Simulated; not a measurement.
## FePO₄: computed property card

FePO$_{4}$:
```xyz
12
Lattice="3.9014 2.6161 0.0000 -3.9014 2.6161 0.0000 0.0000 0.0000 6.3571" Properties=species:S:1:pos:R:3 pbc="T T T"
Fe     0.0000     0.0000     0.0000
Fe     0.0000     0.0000     3.1786
P     -1.1796     2.6161     1.5893
P      1.1796     2.6161     4.7678
O     -2.0213     2.6161     0.3264
O      2.0213     2.6161     6.0307
O      2.0213     2.6161     3.5050
O     -2.0213     2.6161     2.8521
O     -0.2698     3.8877     1.5893
O      0.2698     1.3445     4.7678
O      0.2698     3.8877     4.7678
O     -0.2698     1.3445     1.5893
```
The run is spin-polarised; directions of the spins, atom by atom: ↑ ↓ 0 0 0 0 0 0 0 0 0 0.

Space group Cmcm (No. 63); conventional cell a = 5.232 Å, b = 7.803 Å, c = 6.357 Å, α = 90.00°, β = 90.00°, γ = 90.00°.

Method: plane-wave PAW r²SCAN. Geometry: relaxed at this level of theory. Other levels are named where they apply.

**Cell and energy**

* **Volume per atom**: 10.81 Å³
* **Density**: 3.86 g/cm³
* **Formation energy from the elements (no fitted shifts)**: -2.07 eV/atom

**Electronic structure**

- Band gap = 1.55 eV (indirect)
- Valence-band maximum = on the M2–D line, 45 % of the way from M2 (k = 0.438, 0.438, -0.500 in fractions of the reciprocal vectors)
- Conduction-band minimum = at Y2 (k = 0.500, 0.500, 0.000 in fractions of the reciprocal vectors)
- Smallest direct gap on the standard path = 1.56 eV

**Magnetism**

- Magnetic order: antiferromagnetic
- Net moment: 0.00 μB per atom

**Mechanics**

- Bulk modulus (Birch–Murnaghan fit): 1010 kbar
- Pressure derivative B′: 4.5

**Charges**

Bader charges: Fe +1.97, P +3.88, O -1.47 to -1.45 e

The first step of the workflow began from a Materials Project structure, measured or hypothetical; the Crystallography Open Database copy checked does not list it. COD files the formula under space group No. 14, 61, 62, 152. Its standing as an ambient phase is unchecked. The r²SCAN relaxation kept the symmetry of its start, as lowered by the spin order; whether a distortion lowers the energy is not shown. Spin order of the final state: antiferromagnetic, chosen from 2 collinear starts compared on coarse meshes (ties went to the first, and starts can fall back to one state), not a proven ground state. Other orbital occupations within this spin state were not tried. No Hubbard U is applied. Point labels and valley counts follow the cell and symmetry of the run, lower than the named group. The references are the lowest solids computed at this level, not always the standard phases (solids in place of the gases).

Potentials: the later of the program's two PAW sets.
